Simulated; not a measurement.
B6As in space group R-3m (No. 166; B on 18h, B on 18h, As on 6c) under volume change, the unnamed program at the r²SCAN level (PAW), shape and atoms relaxed at each volume.

```json
[
 {"V (Å³/atom)": "8.394", "E − E(relaxed) (meV/atom)": "51.3", "P (GPa)": "21.30", "gap on the k-mesh (eV)": "2.94"},
 {"V (Å³/atom)": "8.671", "E − E(relaxed) (meV/atom)": "21.7", "P (GPa)": "13.18", "gap on the k-mesh (eV)": "2.95"},
 {"V (Å³/atom)": "8.948", "E − E(relaxed) (meV/atom)": "[?]", "P (GPa)": "[?]", "gap on the k-mesh (eV)": "[?]"},
 {"V (Å³/atom)": "9.224", "E − E(relaxed) (meV/atom)": "0.0", "P (GPa)": "0.00", "gap on the k-mesh (eV)": "2.88"},
 {"V (Å³/atom)": "9.501", "E − E(relaxed) (meV/atom)": "[?]", "P (GPa)": "[?]", "gap on the k-mesh (eV)": "[?]"},
 {"V (Å³/atom)": "9.778", "E − E(relaxed) (meV/atom)": "18.0", "P (GPa)": "-9.94", "gap on the k-mesh (eV)": "2.57"},
 {"V (Å³/atom)": "10.054", "E − E(relaxed) (meV/atom)": "38.7", "P (GPa)": "-13.94", "gap on the k-mesh (eV)": "2.38"}
]
```

What belongs in the gaps?


- 8.948, E − E(relaxed) (meV/atom): 5.2
- 8.948, P (GPa): 6.13
- 8.948, gap on the k-mesh (eV): 2.92
- 9.501, E − E(relaxed) (meV/atom): 4.7
- 9.501, P (GPa): -5.33
- 9.501, gap on the k-mesh (eV): 2.76

What does a third-order Birch–Murnaghan fit give for V₀, B₀ and B′?

V₀ = 9.22 Å³/atom, B₀ = 190 GPa, B′ = 3.7.

The first step of the workflow began from a Materials Project structure, measured or hypothetical; the Crystallography Open Database copy checked does not list it. Its standing as an ambient phase is unchecked. The cell was relaxed with r²SCAN under the symmetry of its start; of distortions, only those at the zone centre were tested. Scalar-relativistic: spin–orbit coupling is off unless named, which matters more the heavier the elements.

Potentials: the later of the program's two PAW sets.
